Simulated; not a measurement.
## BaP$_{4}$Pd$_{2}$: reading a single point

```yaml
crystal:
  lattice:
    - [-3.17325, 4.31744, 0.00000]
    - [3.17325, 0.00000, 10.63609]
    - [3.17325, 4.31744, 0.00000]
  atoms:
    - { symbol: Pd, position: [0.28814, 0.57628, 0.96186] }
    - { symbol: Pd, position: [0.96186, 0.92372, 0.28814] }
    - { symbol: Pd, position: [0.71186, 0.42372, 0.03814] }
    - { symbol: Pd, position: [0.03814, 0.07628, 0.71186] }
    - { symbol: Ba, position: [0.12500, 0.25000, 0.12500] }
    - { symbol: Ba, position: [0.87500, 0.75000, 0.87500] }
    - { symbol: P, position: [0.11932, 0.59446, 0.39906] }
    - { symbol: P, position: [0.47514, 0.59446, 0.50648] }
    - { symbol: P, position: [0.50648, 0.90554, 0.47514] }
    - { symbol: P, position: [0.39906, 0.90554, 0.11932] }
    - { symbol: P, position: [0.88068, 0.40554, 0.60094] }
    - { symbol: P, position: [0.52486, 0.40554, 0.49352] }
    - { symbol: P, position: [0.49352, 0.09446, 0.52486] }
    - { symbol: P, position: [0.60094, 0.09446, 0.88068] }
```

Single point with PBE, no spin polarisation. Cutoff 420 eV, PAW datasets, 6×6×6 Γ-centred k mesh, fermi-dirac filling (width 0.0402 eV).

- Stress: The pressure is 4.3 GPa (compression positive), so with the atoms held at these fractions the cell would first expand.
- Charges: Bader charges in e: Ba +1.31, P -0.16, Pd -0.33. In the mean Ba gives up most and Pd takes most.
- Electronic structure: It is a metal, with about 8.7 states/eV a cell as the mean within 0.25 eV of the Fermi level, mostly P p (62 %) and Pd d (18 %).
- Formation energy: -0.37 eV an atom against the elements' usual phases (free molecules for gases, crystals otherwise, with no correction for O₂ or N₂), so it is bound against them; other compounds may still compete. Relaxing would lower it.
- Forces: The largest is on Pd1 (and as large on other atoms): 0.63 eV/Å, components (0.00, 0.00, -0.63). It makes 95° with the line to a nearest neighbour, P7 at 2.30 Å.

Origin: a known structure type with other elements, at an estimated volume, so it need not be a known compound. Caveats: many states at the Fermi level without spin polarisation, so a magnetic state may lie lower.

Run time: the run behind this (14 atoms in its input) took 4.6 min on one thread (processor not recorded). The program was a development build.
